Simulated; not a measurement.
GdSe₂:
```yaml
crystal:
  lattice:
    - [4.09252, 0.00000, 0.00000]
    - [0.00000, 4.09252, 0.00000]
    - [0.00000, 0.00000, 8.38481]
  atoms:
    - { symbol: Gd, position: [0.00000, 0.50000, 0.72616] }
    - { symbol: Gd, position: [0.50000, 0.00000, 0.27384] }
    - { symbol: Se, position: [0.00000, 0.00000, 0.00000] }
    - { symbol: Se, position: [0.50000, 0.50000, 0.00000] }
    - { symbol: Se, position: [0.00000, 0.50000, 0.36861] }
    - { symbol: Se, position: [0.50000, 0.00000, 0.63139] }
```

Relaxed with r²SCAN. The run started spin-polarised and ended ferromagnetic, with 13.99 μB per cell (↑ is the majority spin). Special points in fractions of this cell's reciprocal vectors: Γ (0.000, 0.000, 0.000); X (0.000, 0.500, 0.000); M (0.500, 0.500, 0.000); Z (0.000, 0.000, 0.500); R (0.000, 0.500, 0.500); A (0.500, 0.500, 0.500).

### Question
List the band energies nearest the Fermi level at these points for DFT-r²SCAN with PAW potentials.

### Answer
In eV from the Fermi level; about four levels below and three above (degenerate sets whole), none deeper than 8.9 eV; points with the same levels are listed once.

| k | below | above |
|---|---|---|
| Γ ↑ | -1.29 -1.29 -0.91 -0.07 | 0.86 0.86 1.69 |
| X ↑ | -2.63 -2.63 -2.16 -2.16 | 2.40 2.40 3.03 3.03 |
| M ↑ | -3.05 -3.05 -2.24 -2.24 | 2.38 2.38 2.82 2.82 |
| Z ↑ | -2.70 -2.18 -1.25 -1.25 | 0.38 0.97 0.97 |
| R ↑ | -2.44 -2.44 -1.26 -1.26 | 2.50 2.50 2.79 2.79 |
| A ↑ | -2.61 -2.61 -2.42 -2.42 | 2.38 2.38 2.70 2.70 |
| Γ ↓ | -2.57 -1.53 -1.53 -0.86 | 0.46 0.88 0.88 |
| X ↓ | -2.65 -2.65 -2.19 -2.19 | 1.23 1.23 1.33 1.33 |
| M ↓ | -2.95 -2.95 -2.18 -2.18 | 1.23 1.23 1.25 1.25 |
| Z ↓ | -2.62 -2.15 -1.47 -1.47 | 0.85 0.85 0.95 |
| R ↓ | -2.50 -2.50 -1.41 -1.41 | 1.23 1.23 1.33 1.33 |
| A ↓ | -2.54 -2.54 -2.31 -2.31 | 1.24 1.24 1.25 1.25 |

Space group P4/nmm. The first step of the workflow began from a Materials Project structure, measured or hypothetical; the Crystallography Open Database copy checked does not list it. Its standing as an ambient phase is unchecked. The r²SCAN relaxation kept the symmetry of its start; whether a distortion lowers the energy is not shown. Magnetic state: ferromagnetic, chosen from 2 collinear starts compared on coarse meshes (ties went to the first, and starts can fall back to one state), not a proven ground state. The 4f shell is in the valence, and the state reached may lie above the lowest one. Other orbital occupations within this spin state were not tried. No Hubbard U is applied. The compound may be a true metal, but semilocal functionals without U, or a wrong spin order, can also close a gap. Spin–orbit coupling is left out wherever it is not named.

Potentials: the later of the program's two PAW sets.
